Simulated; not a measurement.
# ScPd: levels along high-symmetry lines

```
Sc Pd
1.0
     3.29947    0.00000    0.00000
     0.00000    3.29947    0.00000
     0.00000    0.00000    3.29947
Sc Pd
1 1
Cartesian
  1.6497 1.6497 1.6497
  0.0000 0.0000 0.0000
```

Atoms are numbered in the order listed.

The cell is the one relaxed in the Materials Project (mp-2781), not relaxed further here; entries there can be hypothetical.

Spin polarisation is left out, and whether a magnetic state lies lower isn't shown here.

Theory: DFT, PBEsol, all-electron LAPW, Dirac equation with spin-orbit coupling.

Settings: a Γ-centred 11×11×11 k mesh, Fermi–Dirac smearing of 0.05 eV, basis error target 1 meV/atom, no spin polarisation.

Points in fractions of the reciprocal vectors of this cell: Γ (0, 0, 0), X (0, 0.5, 0), M (0.5, 0.5, 0), R (0.5, 0.5, 0.5). The path joins them by straight lines in the order Γ–X–M–Γ–R–X–R–M; legs that retrace an earlier one aren't tabulated. Energies are in eV from the Fermi level.

Question: List the levels at Γ between -5 and 2 eV.

Answer: -4.71 (×4), -2.97 (×4), -2.71 (×2), 1.10 (×4).

Question: List the levels at R between -5 and 2 eV.

Answer: -4.10 (×4), -3.87 (×2), -1.98 (×4), -1.29 (×2), -1.10 (×4).

Question: List the levels at X between -5 and 2 eV.

Answer: -4.50 (×2), -4.03 (×2), -3.27 (×2), -3.09 (×2), -3.08 (×2), -2.57 (×2), -0.79 (×2), -0.01 (×2), 1.24 (×2), 1.30 (×2).

Question: What is the band gap?

Answer: none: bands cross the Fermi level, a metal.

Run time: the run behind this (2 atoms in its input) took 2.5 min of wall time on one thread (processor not recorded). The program was a development build.
